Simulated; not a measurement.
Values for one crystal, relaxed and computed with DFT-HSE06 with PAW potentials; other levels are named.

| Property | Result |
|---|---|
| Volume per atom | 31.41 Å³ |
| Band gap | 0.87 eV (indirect) |
| Smallest direct gap on the standard path | 0.94 eV |
| Conduction-band minimum | at Γ |
| Valence-band maximum | at A |

Which of these materials gives this?
A) AgBr, rock salt
B) BP, wurtzite
C) CdTe, P6_422 (Cd on 3c, Te on 3d)
D) AlP, zinc blende

C, CdTe, P6_422 (Cd on 3c, Te on 3d)

The first step of the workflow began from a Materials Project structure, measured or hypothetical; the Crystallography Open Database copy checked does not list it. It is not the phase usual at ambient conditions (space group No. 216). The HSE06 relaxation kept the symmetry of its start; its stability against distortions is not shown here. The hybrid was solved on a coarse mesh, the path and, where they were found, the r²SCAN edge points; its band edges are the extreme levels among these. Point labels and valley counts follow the cell and symmetry of the run, lower than the named group. Spin–orbit coupling is left out wherever it is not named.

Potentials: the later of the program's two PAW sets.
